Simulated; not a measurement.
hypothetical BAs (rock salt)

```xyz
2
Lattice="0.0000 2.2833 2.2833 2.2833 0.0000 2.2833 2.2833 2.2833 0.0000" Properties=species:S:1:pos:R:3 pbc="T T T"
As     0.0000     0.0000     0.0000
B      2.2833     2.2833     2.2833
```

Two coordinates are scanned: the volume, and the ratio of the stretch along z (the conventional c axis) to the stretch across it. Atoms keep their fractional coordinates.

All values below come from PBEsol (plane waves to 420 eV, PAW, scalar-relativistic). k mesh 18×18×18 (Γ-centred), Fermi-Dirac smearing 0.05 eV. Stress and pressure are positive under compression. With partly filled bands, the response to shear is sensitive to the k mesh, so small differences along c/a are uncertain. BAs was placed on the rocksalt prototype; in this space group it isn't among the measured cells at hand, so it is a hypothetical phase, unless it forms under other conditions; the measured ambient cells at hand have space group No. 216. BAs was relaxed with its symmetry unable to fall.

At one point of the scan the stress tensor (GPa) is:

```
    2.9      0.0      0.0
    0.0      2.9      0.0
    0.0      0.0      0.3
```

Task: Which point is it?
(A) V/V₀ = 0.987, (c/a)/(c/a)₀ = 0.973
(B) V/V₀ = 0.987, (c/a)/(c/a)₀ = 1.013
(C) V/V₀ = 0.973, (c/a)/(c/a)₀ = 0.960
(D) V/V₀ = 0.960, (c/a)/(c/a)₀ = 1.013

Result: B, V/V₀ = 0.987, (c/a)/(c/a)₀ = 1.013

(Under strain, the slope of the energy per volume gives the stress and its curvature an elastic modulus.)
